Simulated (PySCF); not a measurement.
# Data sheet of C5H5Cl (SMILES ClC1=CC=CC1)

| quantity | value | level | conditions |
|---|---|---|---|
| dipole moment | 1.28 D | PBE/def2-TZVP, PySCF | [1] |
| dipole moment | 1.45 D | ωB97X/def2-TZVP, PySCF | [1] |
| highest occupied level | -5.32 eV | PBE/def2-TZVP, PySCF | [1] |
| highest occupied level | -8.60 eV | ωB97X/def2-TZVP, PySCF | [1] |
| mean static polarisability | 69.2 bohr³ | PBE/def2-TZVP, PySCF | [1] |
| mean static polarisability | 66.6 bohr³ | ωB97X/def2-TZVP, PySCF | [1] |
| orbital gap | 3.54 eV | PBE/def2-TZVP, PySCF | [1] |
| orbital gap | 9.86 eV | ωB97X/def2-TZVP, PySCF | [1] |

[1] gas phase, geometry ωB97X-D3(BJ)/def2-SVP.

Read each number with its level of theory.
